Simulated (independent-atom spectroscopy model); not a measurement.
Simulated: angle-resolved photoelectron peak ratio of a uniform film on a substrate, with effective attenuation lengths from TPP-2M inelastic mean free paths (nominal band gaps) corrected for elastic scattering by the single-scattering albedo, Dirac-Hartree-Slater cross sections, magic-angle geometry in the dipole approximation. Angles are from the surface normal. Film TiN (4.87 g/cm³) on SrTiO₃ (5.12 g/cm³), photon energy 1253.6 eV, peaks N 1s (film) and O 1s (substrate).

Attenuation lengths: 1.44 nm for the film peak in the film, 1.25 nm for the substrate peak in the film and 1.25 nm in the substrate.

Q: The model is R = R∞·[1 − exp(−d/(L_f cos θ))]/exp(−d/(L_s cos θ)), with L_f and L_s the lengths of the film and substrate peaks in the film, and R∞ = 0.6738 the ratio of the two bulk signals. How thick is the film?

| emission angle (°) | film/substrate ratio |
| --- | --- |
| 0 | 14.4 |
| 10 | 15.1 |
| 20 | 17.8 |
| 30 | 23.9 |
| 40 | 38.9 |
| 45 | 55.1 |
| 50 | 86.4 |
| 55 | 156 |

A: d = 3.9 nm. At normal emission 1 − exp(−d/L_f) = 0.934 and exp(−d/L_s) = 0.0437, which gives R ≈ 14.4.
